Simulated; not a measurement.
Fe (bcc (W type), Im-3m) at seven volumes, the unnamed program at the r²SCAN level (PAW), scaled uniformly. One row is withheld.

```tsv
V (Å³/atom)	P (GPa)
10.715	19.50
11.069	12.81
11.422	?
11.775	0.01
12.128	-5.38
12.482	-9.42
12.835	-12.44
```

Question: Fit the shown pressures and predict the withheld one.

Answer: P = (3/2)B₀(x^(7/2) − x^(5/2))[1 + (3/4)(B′ − 4)(x − 1)] with x = (V₀/V)^(2/3). Least squares on the six rows gives V₀ = 11.772 Å³/atom, B₀ = 176 GPa, B′ = 3.90. At V = 11.422, x = 1.0203 and P = 5.63 GPa. The run itself gave 6.27 GPa.

The cell was relaxed with r²SCAN under the symmetry of its start. Magnetic state: ferromagnetic, chosen from 4 collinear starts compared on coarse meshes (ties went to the first, and starts can fall back to one state), not a proven ground state. Textbook magnetic order: ferromagnetic. Other orbital occupations within this spin state were not tried.

Potentials: the later of the program's two PAW sets.
